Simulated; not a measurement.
Mg2SnO4:
```yaml
crystal:
  lattice:
    - [0.00000, 4.29186, 4.29186]
    - [4.29186, 0.00000, 4.29186]
    - [4.29186, 4.29186, 0.00000]
  atoms:
    - { symbol: Mg, position: [0.62500, 0.62500, 0.62500] }
    - { symbol: Mg, position: [0.12500, 0.62500, 0.62500] }
    - { symbol: Mg, position: [0.62500, 0.12500, 0.62500] }
    - { symbol: Mg, position: [0.62500, 0.62500, 0.12500] }
    - { symbol: Sn, position: [0.25000, 0.25000, 0.25000] }
    - { symbol: Sn, position: [0.00000, 0.00000, 0.00000] }
    - { symbol: O, position: [0.86725, 0.86725, 0.86725] }
    - { symbol: O, position: [0.39825, 0.86725, 0.86725] }
    - { symbol: O, position: [0.86725, 0.39825, 0.86725] }
    - { symbol: O, position: [0.86725, 0.86725, 0.39825] }
    - { symbol: O, position: [0.38275, 0.38275, 0.38275] }
    - { symbol: O, position: [0.85175, 0.38275, 0.38275] }
    - { symbol: O, position: [0.38275, 0.85175, 0.38275] }
    - { symbol: O, position: [0.38275, 0.38275, 0.85175] }
```

Relaxed with PBEsol. Special points in fractions of this cell's reciprocal vectors: Γ (0.000, 0.000, 0.000); X (0.500, 0.000, 0.500); U (0.625, 0.250, 0.625); K (0.375, 0.375, 0.750); L (0.500, 0.500, 0.500); W (0.500, 0.250, 0.750).

Problem. List the band energies nearest the valence-band maximum at these points for the unnamed program at the PBEsol level (PAW).

Solution. In eV from the valence-band maximum; about four levels below and three above (degenerate sets whole), none deeper than 8.9 eV; points with the same levels are listed once.

| k | below | above |
|---|---|---|
| Γ | -0.33 -0.33 -0.33 0.00 0.00 0.00 | 2.01 4.01 6.28 6.28 6.28 |
| X | -0.55 -0.55 -0.31 -0.31 | 4.44 4.44 6.99 6.99 |
| U | -0.61 -0.53 -0.51 -0.22 | 4.40 4.49 6.48 |
| L | -0.24 -0.24 -0.23 -0.23 | 3.90 4.14 6.80 6.80 |
| W | -0.44 -0.44 -0.43 -0.43 | 4.49 4.49 6.64 6.64 |

Space group Fd-3m (spinel). The cell is a constructed one: a structure type filled with these elements; the Crystallography Open Database copy checked does not list it. Whether it is the stable phase at ambient conditions was not checked. The PBEsol relaxation kept the symmetry of its start; whether a distortion lowers the energy is not shown. Scalar-relativistic: spin–orbit coupling is off unless named, which matters more the heavier the elements.

Potentials: the earlier of the program's two PAW sets. The files were generated under PBE; for other functionals the program regenerates the frozen cores, and for LDA and PBEsol the local potential too.
